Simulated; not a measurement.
Yb (fcc (Cu type)), relaxed with LDA (plane waves, PAW): a = b = c = 4.915 Å, α = β = γ = 90.00°.

Task: The same phase is relaxed and computed with r²SCAN in the same code. What is the cell now?

Result: a = b = c = 5.1959 Å, α = β = γ = 90.00°.

The 4f shell is in the valence, and the state reached may lie above the lowest one. Relaxed far from the usual cell of the phase: Yb, fcc (Cu type) with LDA. Began spin-polarised and lost the moments: Yb, fcc (Cu type) with LDA; Yb, fcc (Cu type) with r²SCAN. All cells were relaxed under the symmetry of their starts (and spin orders); stability against distortions was not tested throughout. No Hubbard U is applied. Scalar-relativistic: spin–orbit coupling is off unless named, which matters more the heavier the elements.

Potentials: the earlier of the program's two PAW sets. The files were generated under PBE; for other functionals the program regenerates the frozen cores, and for LDA and PBEsol the local potential too.

The program is a plane-wave DFT code.
